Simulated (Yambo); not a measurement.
Yambo run on Mg₂SeS (space group P-4m2, No. 115). The wavefunctions come from this Quantum ESPRESSO step (PBE, PseudoDojo stringent norm-conserving files, scalar-relativistic):

```
&CONTROL
  calculation = 'nscf'
  pseudo_dir = './pseudo'
  outdir = './out'
/
&SYSTEM
  ibrav = 0
  nat = 4
  ntyp = 3
  ecutwfc = 104.0
  ecutrho = 416.0
  occupations = 'fixed'
  force_symmorphic = .true.
  nbnd = 325
/
&ELECTRONS
  conv_thr = 4e-09
  diago_full_acc = .true.
  diago_thr_init = 1e-08
/
ATOMIC_SPECIES
Mg 24.3050 Mg.upf
S 32.0600 S.upf
Se 78.9710 Se.upf
CELL_PARAMETERS angstrom
  4.098363729000   0.000000000000   0.000000000000
  0.000000000000   4.098363729000   0.000000000000
  0.000000000000   0.000000000000   5.787043440000
ATOMIC_POSITIONS crystal
Mg   0.500000000000   0.000000000000   0.736956909900
Mg   0.000000000000   0.500000000000   0.263043090100
S   0.000000000000   0.000000000000   0.500000000000
Se   0.500000000000   0.500000000000   0.000000000000
K_POINTS automatic
4 4 2 0 0 0
```

Yambo input:

```
rim_cut
gw0
dyson
el_el_corr
HF_and_locXC
ppa
em1d
RandQpts= 1000000
RandGvec= 1 Ry
EXXRLvcs= 104 Ry
VXCRLvcs= 416 Ry
Chimod= "HARTREE"
% BndsRnXp
 18 | 323 |
%
NGsBlkXp= 12 Ry
% LongDrXp
 1.0 | 1.0 | 1.0 |
%
PPAPntXp= 27.2114 eV
% GbndRnge
 1 | 323 |
%
GTermKind= "BG"
DysSolver= "n"
ExtendOut
% QPkrange
 1 | 1 | 25 | 26 |
 6 | 6 | 25 | 26 |
 11 | 11 | 25 | 26 |
 12 | 12 | 25 | 26 |
%
```

k points by index: 1 = Γ, 6 = R, 11 = M, 12 = A.

The o-*.qp file then holds:

```
#    K-point    Band    Eo [eV]    E [eV]    E-Eo [eV]    Vxc [eV]    Vnlxc [eV]    Sc|Eo [eV]    Sc|E [eV]    dSc/dw|Eo [eV]    Re(Z)    Im(Z)
#
    1    25    0.000000    -1.159398    -1.159398    -13.59701    -16.50787    1.444167    1.751459    -7.211405    0.790502    -0.001606
    1    26    2.852197    3.201985    0.349788    -9.066534    -5.329374    -3.311318    -3.387371    -5.914282    0.821457    -0.001436
    6    25    -0.076374    -1.197552    -1.121178    -13.71705    -16.62248    1.491789    1.784251    -7.097322    0.793130    -0.001613
    6    26    4.441711    4.969568    0.527858    -9.075138    -4.937655    -3.493614    -3.609625    -5.978825    0.819859    -0.001452
    11    25    -1.041875    -2.257950    -1.216075    -12.93577    -16.12004    1.644693    1.968195    -7.237869    0.789894    -0.001757
    11    26    3.335972    3.637159    0.301187    -7.559081    -3.933418    -3.261080    -3.324476    -5.725296    0.826171    -0.001286
    12    25    -1.402147    -2.628387    -1.226240    -12.15089    -15.32321    1.620399    1.946085    -7.226457    0.790156    -0.001599
    12    26    5.215070    5.605718    0.390648    -8.845846    -4.854970    -3.511591    -3.600227    -6.172098    0.815113    -0.001334
```
(The two width columns are left out.) Convergence of these settings isn't established.

Spin-orbit coupling is not included.

Geometry relaxed with PBEsol.

The structure is a Materials Project entry; no match was found in the copy of COD used, and its stability was not checked.
